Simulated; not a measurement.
A starting guess for HfO2:

```yaml
crystal:
  lattice:
    - [5.15010, 0.00000, 0.00000]
    - [0.00000, 5.18520, 0.00000]
    - [-0.83085, 0.00000, 5.27679]
  atoms:
    - { symbol: Hf, position: [0.28000, 0.04920, 0.21700] }
    - { symbol: Hf, position: [0.72000, 0.54920, 0.28300] }
    - { symbol: Hf, position: [0.72000, 0.95080, 0.78300] }
    - { symbol: Hf, position: [0.28000, 0.45080, 0.71700] }
    - { symbol: O, position: [0.06930, 0.32650, 0.34290] }
    - { symbol: O, position: [0.93070, 0.82650, 0.15710] }
    - { symbol: O, position: [0.93070, 0.67350, 0.65710] }
    - { symbol: O, position: [0.06930, 0.17350, 0.84290] }
    - { symbol: O, position: [0.46070, 0.74890, 0.48880] }
    - { symbol: O, position: [0.53930, 0.24890, 0.01120] }
    - { symbol: O, position: [0.53930, 0.25110, 0.51120] }
    - { symbol: O, position: [0.46070, 0.75110, 0.98880] }
```

### Question
What pressure and largest force component does PBEsol (plane waves, PAW) find here?

### Answer
-4.3 GPa and 0.89 eV/Å.

### Question
Cell and atoms are relaxed under the start's symmetry. What changes?

### Answer
The volume shrinks by 2.7 % and the energy changes by -40 meV/atom; space group P2_1/c. Structure at the end of this relaxation, on a 5×5×5 k-mesh:
```yaml
crystal:
  lattice:
    - [5.09584, 0.00000, -0.02860]
    - [0.00000, 5.17687, 0.00000]
    - [-0.85141, 0.00000, 5.20171]
  atoms:
    - { symbol: Hf, position: [0.27715, 0.04294, 0.20819] }
    - { symbol: Hf, position: [0.72285, 0.54294, 0.29181] }
    - { symbol: Hf, position: [0.72285, 0.95706, 0.79181] }
    - { symbol: Hf, position: [0.27715, 0.45706, 0.70819] }
    - { symbol: O, position: [0.07122, 0.33730, 0.34092] }
    - { symbol: O, position: [0.92878, 0.83730, 0.15908] }
    - { symbol: O, position: [0.92878, 0.66270, 0.65908] }
    - { symbol: O, position: [0.07122, 0.16270, 0.84092] }
    - { symbol: O, position: [0.44713, 0.75818, 0.48001] }
    - { symbol: O, position: [0.55287, 0.25818, 0.01999] }
    - { symbol: O, position: [0.55287, 0.24182, 0.51999] }
    - { symbol: O, position: [0.44713, 0.74182, 0.98001] }
```

The PBEsol relaxation kept the symmetry of its start. No spin polarisation was allowed. Scalar-relativistic: spin–orbit coupling is off unless named, which matters more the heavier the elements.

Potentials: the later of the program's two PAW sets.
